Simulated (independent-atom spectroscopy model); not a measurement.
Model calculation of the refractive index n = 1 − δ + i β from Henke atomic scattering factors, independent atoms; the tables cover 30 eV to 30 keV.

The intended calculation: GdTiGe, density 7.224 g/cm³, photon energy 1486.7 eV.

**Question.** This was typed. What does the program do?

```yaml
formula: GdTiGe
density: 0.7224   # g/cm3
photon_energy: 1486.7   # eV
```

**Answer.** It runs and returns δ = 4.238e-05, β = 2.419e-05. The density was typed ten times too small, and δ and β scale with it. The sound input gives δ = 4.238e-04 and β = 2.419e-04.
